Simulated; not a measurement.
According to DFT-r²SCAN with PAW potentials, In₂Au in the fluorite or antifluorite type structure (Fm-3m) relaxes to a = 6.569 Å. Au has 8 nearest neighbours from 2.84 Å (cubic). Against the elements it lies at -0.31 eV/atom, with no fitted shifts.

Electronic character: metallic (no gap).

The first step of the workflow began from a Materials Project structure, measured or hypothetical; the Crystallography Open Database files this formula in space group No. 225, but the cells were not matched. Whether it is the stable phase at ambient conditions was not checked. Symmetry was held in the r²SCAN relaxation; its stability against distortions is not shown here. The references are the lowest solids computed at this level, not always the standard phases. Scalar-relativistic: spin–orbit coupling is off unless named, which matters more the heavier the elements.

Potentials: the later of the program's two PAW sets.
